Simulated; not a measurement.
Given:

InSb:
Space group P6₃mc (No. 186); a = b = 4.5973 Å, c = 7.5657 Å, α = β = 90.00°, γ = 120.00°

```tsv
atom	site	symmetry	x	y	z
In	2b	3m.	0.3333	0.6667	0.0004
Sb	2b	3m.	0.3333	0.6667	0.3746
```

This is the PBEsol-relaxed structure.

### Question
All from PBEsol in a plane-wave PAW code, unless another level is named. Predict the bulk modulus (Birch–Murnaghan fit).

### Answer
42.5 GPa.

### Question
Give the highest zone-centre frequency.

### Answer
175 cm⁻¹.

Space group P6_3mc (wurtzite). The start of the workflow was typed in or built on a structure type; neither database checked (COD, Materials Project) lists it. It is not the phase usual at ambient conditions (space group No. 216). Symmetry was held in the PBEsol relaxation; of distortions, only those at the zone centre were tested. As this level gives no gap, phonon frequencies hold no LO–TO term and depend on the k-mesh and smearing (Fermi–Dirac, 0.1 eV here). Spin–orbit coupling is left out wherever it is not named.

Potentials: the earlier of the program's two PAW sets. The files were generated under PBE; for other functionals the program regenerates the frozen cores, and for LDA and PBEsol the local potential too.
